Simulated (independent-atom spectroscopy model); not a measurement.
**Ion backscattering of Sr₂YAlCu₂O₇**

Material: Sr₂YAlCu₂O₇, density 5.138 g/cm³ (from a DFT-relaxed cell). Calculated for a thin film: kinematic factor at the mean atomic weight, Rutherford cross section in the laboratory frame with L'Ecuyer screening, area = atoms × cross section. Energy loss, isotope splitting and nuclear resonances are left out, resolution is ideal, and atoms about as light as the ion give no peak.

Conditions: 2 MeV ⁴He ions, scattering angle 120°.

```
energy (keV)  assignment  relative intensity  kinematic factor  cross section (b/sr)
         927           O                14.5            0.4635                 0.137
        1277          Al                 5.7            0.6384                 0.379
        1655          Cu                58.2            0.8276                  1.92
        1744          Sr               100.0            0.8718                  3.30
        1747           Y                52.7            0.8736                  3.47
```

Task: How do the shares of the listed intensity compare with the atomic fractions?

Result: Sr: 43.3 % of the intensity, 15.4 % of the atoms; Cu: 25.2 % of the intensity, 15.4 % of the atoms; Y: 22.8 % of the intensity, 7.7 % of the atoms; O: 6.3 % of the intensity, 53.8 % of the atoms; Al: 2.5 % of the intensity, 7.7 % of the atoms. The Rutherford cross section grows roughly as Z².
